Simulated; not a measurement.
A relaxation computed with an electronic-structure code, from input to last step.

```yaml
crystal:
  lattice:
    - [-6.0256401814, 6.0256401814, -6.0256401814]
    - [6.0256401814, -6.0256401814, -6.0256401814]
    - [-6.0256401814, -6.0256401814, 6.0256401814]
  atoms:
    - { symbol: Mn, position: [0.0, 0.75, 0.25], spin: 5.1 }
    - { symbol: Sr, position: [0.75, 0.75, 0.5] }
    - { symbol: Sr, position: [0.5, 0.5, 0.0] }
    - { symbol: Sr, position: [0.5, 0.75, 0.75] }
    - { symbol: Sr, position: [0.25, 0.5, 0.25] }
    - { symbol: Sr, position: [0.0, 0.5, 0.5] }
    - { symbol: Sr, position: [0.75, 0.25, 0.0] }
    - { symbol: Sr, position: [0.75, 0.5, 0.75] }
    - { symbol: Sr, position: [0.5, 0.25, 0.25] }
    - { symbol: Sr, position: [0.25, 0.25, 0.5] }
    - { symbol: Sr, position: [0.0, 0.0, 0.0] }
    - { symbol: Sr, position: [0.0, 0.25, 0.75] }
    - { symbol: Sr, position: [0.75, 0.0, 0.25] }
    - { symbol: Sr, position: [0.5, 0.0, 0.5] }
    - { symbol: Sr, position: [0.25, 0.0, 0.75] }
basis:
  ecutwfc: 420
  xc_grid: 2
kpoints:
  mp_grid: { grid: [3, 3, 3], shift: [0.0, 0.0, 0.0] }
hamiltonian:
  xc: pbe
scf:
  occupations: { method: gaussian, width: 0.1 }
output:
  forces: true
  stress: false
  eigenvalues: true
  populations: true
magnetization:
  spin_polarized: true
relax:
  adjacent_minimum: "off"
  f_tol: 0.02
  max_steps: 60
```

```bash
dft run input.yaml --threads 4 --pin off --max-ram 8192MiB --backend cpu --events-out ev --progress --plain --runs-dir out
```

Computed with an electronic-structure code, DFT PBE, scalar-relativistic, plane waves, PAW.

The cell holds a point defect: Mn after trading places with the vacancy, neutral.

Of 7 frames 7 are shown, positions in Å and forces in eV/Å; the SCF threshold varies from step to step.

```xyz
15
Lattice="-6.0256 6.0256 -6.0256 6.0256 -6.0256 -6.0256 -6.0256 -6.0256 6.0256" Properties=species:S:1:pos:R:3:forces:R:3 pbc="T T T" step=1 free_energy_over_end_meV_per_atom=13.98
Mn    3.0128   -6.0256   -3.0128    0.0000   -0.1400    0.1400
Sr   -3.0128   -3.0128   -6.0256    0.0000    0.1324   -0.1324
Sr    0.0000    0.0000   -6.0256   -0.1341    0.0045   -0.1268
Sr   -3.0128   -6.0256   -3.0128    0.0000   -0.0029    0.0029
Sr    0.0000   -3.0128   -3.0128    0.1590   -0.1455   -0.0184
Sr    0.0000   -6.0256    0.0000    0.1341    0.0045   -0.1268
Sr   -3.0128    3.0128   -6.0256    0.0000   -0.1297   -0.1298
Sr   -6.0256   -3.0128   -3.0128   -0.1590   -0.1455   -0.0184
Sr   -3.0128    0.0000   -3.0128    0.0000   -0.0057   -0.0076
Sr   -3.0128   -3.0128    0.0000    0.0000    0.1298    0.1297
Sr    0.0000    0.0000    0.0000   -0.1590    0.0184    0.1455
Sr   -3.0128   -6.0256    3.0128    0.0000    0.0076    0.0057
Sr   -6.0256    3.0128   -3.0128   -0.1341    0.1268   -0.0045
Sr   -6.0256    0.0000    0.0000    0.1590    0.0184    0.1455
Sr   -6.0256   -3.0128    3.0128    0.1341    0.1268   -0.0045
15
Lattice="-6.0256 6.0256 -6.0256 6.0256 -6.0256 -6.0256 -6.0256 -6.0256 6.0256" Properties=species:S:1:pos:R:3:forces:R:3 pbc="T T T" step=2 free_energy_over_end_meV_per_atom=7.38
Mn    3.0128   -6.0803   -2.9581    0.0000   -0.1283    0.1283
Sr   -3.0128   -2.9949   -6.0435    0.0000    0.0934   -0.0934
Sr   -0.0311    0.0060   -6.0525   -0.0936    0.0001   -0.0879
Sr   -3.0128   -6.0174   -3.0211    0.0000   -0.0005    0.0005
Sr    0.0563   -3.0466   -3.0240    0.1038   -0.0790   -0.0115
Sr    0.0311   -6.0196   -0.0268    0.0936    0.0001   -0.0879
Sr   -3.0128    2.9930   -6.0516    0.0000   -0.0707   -0.0600
Sr   -6.0819   -3.0466   -3.0240   -0.1038   -0.0790   -0.0115
Sr   -3.0128   -0.0072   -3.0221    0.0000   -0.0060   -0.0111
Sr   -3.0128   -2.9869    0.0199    0.0000    0.0600    0.0707
Sr   -0.0563    0.0111    0.0338   -0.1038    0.0115    0.0790
Sr   -3.0128   -6.0163    3.0200    0.0000    0.0111    0.0060
Sr   -6.0567    3.0396   -3.0188   -0.0936    0.0879   -0.0001
Sr   -5.9693    0.0111    0.0338    0.1038    0.0115    0.0790
Sr   -5.9946   -2.9860    3.0068    0.0936    0.0879   -0.0001
15
Lattice="-6.0256 6.0256 -6.0256 6.0256 -6.0256 -6.0256 -6.0256 -6.0256 6.0256" Properties=species:S:1:pos:R:3:forces:R:3 pbc="T T T" step=3 free_energy_over_end_meV_per_atom=1.42
Mn    3.0128   -6.2185   -2.8199    0.0000   -0.0799    0.0799
Sr   -3.0128   -2.9560   -6.0824    0.0000    0.0091   -0.0091
Sr   -0.0900    0.0131   -6.1022   -0.0233    0.0037   -0.0198
Sr   -3.0128   -6.0013   -3.0371    0.0000    0.0083   -0.0083
Sr    0.1439   -3.0820   -3.0410    0.0255   -0.0019   -0.0075
Sr    0.0900   -6.0126   -0.0765    0.0233    0.0037   -0.0198
Sr   -3.0128    2.9789   -6.0599    0.0000    0.0094    0.0068
Sr   -6.1696   -3.0820   -3.0410   -0.0255   -0.0019   -0.0075
Sr   -3.0128   -0.0170   -3.0440    0.0000   -0.0032   -0.0050
Sr   -3.0128   -2.9786    0.0339    0.0000   -0.0068   -0.0094
Sr   -0.1439    0.0282    0.0692   -0.0255    0.0075    0.0019
Sr   -3.0128   -5.9945    3.0298    0.0000    0.0050    0.0032
Sr   -6.1157    3.0893   -3.0259   -0.0233    0.0198   -0.0037
Sr   -5.8817    0.0282    0.0692    0.0255    0.0075    0.0019
Sr   -5.9356   -2.9363    2.9997    0.0233    0.0198   -0.0037
15
Lattice="-6.0256 6.0256 -6.0256 6.0256 -6.0256 -6.0256 -6.0256 -6.0256 6.0256" Properties=species:S:1:pos:R:3:forces:R:3 pbc="T T T" step=4 free_energy_over_end_meV_per_atom=0.22
Mn    3.0128   -6.3568   -2.6817    0.0000   -0.0066    0.0066
Sr   -3.0128   -2.9553   -6.0831    0.0000   -0.0248    0.0248
Sr   -0.1192    0.0222   -6.1250    0.0000   -0.0053    0.0009
Sr   -3.0128   -5.9826   -3.0558    0.0000    0.0008   -0.0008
Sr    0.1894   -3.0824   -3.0549   -0.0073    0.0170    0.0039
Sr    0.1192   -6.0035   -0.0993    0.0000   -0.0053    0.0009
Sr   -3.0128    3.0038   -6.0463    0.0000    0.0224    0.0138
Sr   -6.2150   -3.0824   -3.0549    0.0073    0.0170    0.0039
Sr   -3.0128   -0.0176   -3.0613    0.0000   -0.0006   -0.0087
Sr   -3.0128   -2.9921    0.0090    0.0000   -0.0138   -0.0224
Sr   -0.1894    0.0421    0.0696    0.0073   -0.0039   -0.0170
Sr   -3.0128   -5.9772    3.0304    0.0000    0.0087    0.0006
Sr   -6.1448    3.1121   -3.0350    0.0000   -0.0009    0.0053
Sr   -5.8363    0.0421    0.0696   -0.0073   -0.0039   -0.0170
Sr   -5.9064   -2.9135    2.9906    0.0000   -0.0009    0.0053
15
Lattice="-6.0256 6.0256 -6.0256 6.0256 -6.0256 -6.0256 -6.0256 -6.0256 6.0256" Properties=species:S:1:pos:R:3:forces:R:3 pbc="T T T" step=5 free_energy_over_end_meV_per_atom=0.08
Mn    3.0128   -6.3784   -2.6601    0.0000   -0.0025    0.0025
Sr   -3.0128   -2.9770   -6.0614    0.0000   -0.0066    0.0066
Sr   -0.1283    0.0203   -6.1289   -0.0015    0.0018    0.0035
Sr   -3.0128   -5.9849   -3.0535    0.0000   -0.0057    0.0057
Sr    0.1923   -3.0737   -3.0536   -0.0057    0.0039   -0.0011
Sr    0.1283   -6.0053   -0.1033    0.0015    0.0018    0.0035
Sr   -3.0128    3.0239   -6.0383    0.0000    0.0117    0.0055
Sr   -6.2179   -3.0737   -3.0536    0.0057    0.0039   -0.0011
Sr   -3.0128   -0.0136   -3.0719    0.0000    0.0030    0.0012
Sr   -3.0128   -3.0001   -0.0110    0.0000   -0.0055   -0.0117
Sr   -0.1923    0.0408    0.0609    0.0057    0.0011   -0.0039
Sr   -3.0128   -5.9666    3.0264    0.0000   -0.0012   -0.0030
Sr   -6.1539    3.1161   -3.0331   -0.0015   -0.0035   -0.0018
Sr   -5.8334    0.0408    0.0609   -0.0057    0.0011   -0.0039
Sr   -5.8973   -2.9095    2.9925    0.0015   -0.0035   -0.0018
15
Lattice="-6.0256 6.0256 -6.0256 6.0256 -6.0256 -6.0256 -6.0256 -6.0256 6.0256" Properties=species:S:1:pos:R:3:forces:R:3 pbc="T T T" step=6 free_energy_over_end_meV_per_atom=0.02
Mn    3.0128   -6.3932   -2.6453    0.0000    0.0012   -0.0012
Sr   -3.0128   -2.9923   -6.0462    0.0000    0.0008   -0.0008
Sr   -0.1412    0.0234   -6.1286   -0.0031   -0.0005   -0.0018
Sr   -3.0128   -5.9996   -3.0388    0.0000   -0.0054    0.0054
Sr    0.1871   -3.0691   -3.0548   -0.0009   -0.0007    0.0017
Sr    0.1412   -6.0022   -0.1029    0.0031   -0.0005   -0.0018
Sr   -3.0128    3.0451   -6.0331    0.0000   -0.0013   -0.0032
Sr   -6.2128   -3.0691   -3.0548    0.0009   -0.0007    0.0017
Sr   -3.0128   -0.0017   -3.0715    0.0000    0.0056    0.0020
Sr   -3.0128   -3.0053   -0.0323    0.0000    0.0032    0.0013
Sr   -0.1871    0.0420    0.0563    0.0009   -0.0017    0.0007
Sr   -3.0128   -5.9669    3.0145    0.0000   -0.0020   -0.0056
Sr   -6.1669    3.1157   -3.0363   -0.0031    0.0018    0.0005
Sr   -5.8385    0.0420    0.0563   -0.0009   -0.0017    0.0007
Sr   -5.8844   -2.9099    2.9894    0.0031    0.0018    0.0005
15
Lattice="-6.0256 6.0256 -6.0256 6.0256 -6.0256 -6.0256 -6.0256 -6.0256 6.0256" Properties=species:S:1:pos:R:3:forces:R:3 pbc="T T T" step=7 free_energy_over_end_meV_per_atom=0.00
Mn    3.0128   -6.3969   -2.6416    0.0000    0.0009   -0.0009
Sr   -3.0128   -3.0012   -6.0372    0.0000    0.0022   -0.0022
Sr   -0.1527    0.0242   -6.1304   -0.0015    0.0014    0.0001
Sr   -3.0128   -6.0147   -3.0237    0.0000   -0.0025    0.0025
Sr    0.1809   -3.0673   -3.0536    0.0000   -0.0029   -0.0013
Sr    0.1527   -6.0015   -0.1047    0.0015    0.0014    0.0001
Sr   -3.0128    3.0532   -6.0351    0.0000   -0.0021   -0.0018
Sr   -6.2066   -3.0673   -3.0536    0.0000   -0.0029   -0.0013
Sr   -3.0128    0.0135   -3.0678    0.0000    0.0022    0.0017
Sr   -3.0128   -3.0033   -0.0404    0.0000    0.0018    0.0021
Sr   -0.1809    0.0407    0.0544    0.0000    0.0013    0.0029
Sr   -3.0128   -5.9707    2.9993    0.0000   -0.0017   -0.0022
Sr   -6.1783    3.1175   -3.0370   -0.0015   -0.0001   -0.0014
Sr   -5.8447    0.0407    0.0544    0.0000    0.0013    0.0029
Sr   -5.8729   -2.9081    2.9887    0.0015   -0.0001   -0.0014
```

It took 4.4 min on 4 threads of Intel(R) Xeon(R) Platinum 8488C (Sapphire Rapids) (shared host), peak memory 2.6 GiB.

